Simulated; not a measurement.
hypothetical Sc (diamond)

```
Sc
1.0
    0.00000     3.12890     3.12890
    3.12890     0.00000     3.12890
    3.12890     3.12890     0.00000
Sc
2
Cartesian
  1.56445   1.56445   1.56445
  0.00000   0.00000   0.00000
```

The slice is a {100} plane (indices of the conventional cell) through the point (0.250, 0.250, 0.250) (fractional), spanned by u = [100] and v = [0 1 -1] in vectors of this cell: u (4.42 Å) and v (4.42 Å, at 90° to u). It covers one period; positions are fractions (u, v).

The numbers are results of PBEsol (plane waves to 420 eV, PAW, scalar-relativistic), not measurements. k mesh 13×13×13. Inside the PAW spheres the values are not all-electron values, and peaks at nuclei hang on which shells count as valence. Sc is run without spin polarisation. Sc was placed on the diamond prototype; in this space group it isn't among the measured cells at hand, so it is a hypothetical phase, unless it forms under other conditions; the measured ambient cells at hand have space group No. 194. Sc was relaxed with its symmetry unable to fall.

Problem. Predict the map of the electrostatic potential energy of an electron, from the cell's mean on the slice.

Solution. 
```
|xxxxxxxxxx0011334455555544331100xxxxxxxx|
|xxxxxxxxxx0022445555555555442200xxxxxxxx|
|xxxxxxxx00113355666666666655331100xxxxxx|
|xxxxxx000033556677777777776655330000xxxx|
|0000001133556677778888887777665533110000|
|0011223355667788888888888888776655332211|
|3333445566778888999999999988887766554433|
|4444556677778899999999999999887777665544|
|5555556677888899999999999999888877665555|
|5555556677888899999999999999888877665555|
|5555556677888899999999999999888877665555|
|4444556677778899999999999999887777665544|
|3333445566778888999999999988887766554433|
|0011223355667788888888888888776655332211|
|0000001133556677778888887777665533110000|
|xxxxxx000033556677777777776655330000xxxx|
|xxxxxxxx00113355666666666655331100xxxxxx|
|xxxxxxxxxx0022445555555555442200xxxxxxxx|
|xxxxxxxxxx0011334455555544331100xxxxxxxx|
|xxxxxxxxxx0000334455555544330000xxxxxxxx|
```
Scale: ten equal steps from 0.00 (start of '0') to 8.70 (end of '9'), in the order '0123456789'. Values: electrostatic potential energy of an electron, from the cell's mean, in eV. The map has 20 points along u (two characters each, u = 0 at the left) and 20 along v (v = 0 in the bottom row). Points within 1 Å of a nucleus are blanked (x), as the pseudised field means little there. Values under 0 eV are set to 0. The zero, the cell's mean, hangs on the PAW cores.
